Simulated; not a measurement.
Bi:
```
Bi
1.0
    4.51787     0.00000     0.00000
    0.00000     4.92690     0.00000
    0.00000     0.00000    33.00000
Bi
4
Direct
  0.00000   0.01717   0.55086
  0.50000   0.51717   0.44914
  0.50000   0.60269   0.53915
  0.00000   0.10269   0.46085
```
The layer is periodic in x and y and isolated along z.

Relaxed with r²SCAN+D4.

Question: All from plane-wave PAW r²SCAN+D4, unless another level is named. Give the electron affinity (Kohn–Sham).

Answer: 3.65 eV.

Question: Next, the ionisation potential (Kohn–Sham)?

Answer: 3.69 eV.

Question: And the hole effective mass, in the valley off the standard path, at k = (-0.022, 0.385, 0.000)?

Answer: 0.008 along x, 0.006 along y (mₑ).

Space group Pmn2_1 (polar puckered (GeS)-type). The layer was typed in or built on a layer type; whether it exists free-standing was not checked. The r²SCAN+D4 relaxation kept the symmetry of its start; whether a distortion lowers the energy is not shown. Scalar-relativistic: spin–orbit coupling is off. The very light hole mass comes from bands that nearly touch here (a gap of 0.03 eV). Spin–orbit coupling is strong in bismuth and can change this gap and the masses entirely.

Potentials: the later of the program's two PAW sets.

Edges and masses are those of Kohn–Sham bands, whose gap is no quasiparticle gap.
